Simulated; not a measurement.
Input:

AlP:
```cif
data_Al4P4
_chemical_formula_sum 'P4 Al4'
_space_group_name_H-M_alt 'F-43m'
_space_group_IT_number 216
_space_group_name_Hall 'F -4 2 3'
_cell_length_a 5.47045
_cell_length_b 5.47045
_cell_length_c 5.47045
_cell_angle_alpha 90.000
_cell_angle_beta 90.000
_cell_angle_gamma 90.000
loop_
_atom_site_label
_atom_site_type_symbol
_atom_site_symmetry_multiplicity
_atom_site_Wyckoff_symbol
_atom_site_fract_x
_atom_site_fract_y
_atom_site_fract_z
_atom_site_occupancy
P1 P 4 c 0.25000 0.25000 0.25000 1
Al1 Al 4 a 0.00000 0.00000 0.00000 1
```
(The calculation used a cell of 2 atoms; values per cell refer to that cell.)

This is the PBEsol-relaxed structure.

**Question.** All from DFT-PBEsol with PAW potentials, unless another level is named. Predict the Born charges (a third of the trace).

**Answer.** P -2.23, Al +2.23 e.

**Question.** Give the largest static χ(2) component.

**Answer.** 44 pm/V.

**Question.** Next, the electronic dielectric constant ε∞ (DFPT)?

**Answer.** 8.30.

The PBEsol relaxation kept the symmetry of its start.

Potentials: the later of the program's two PAW sets.
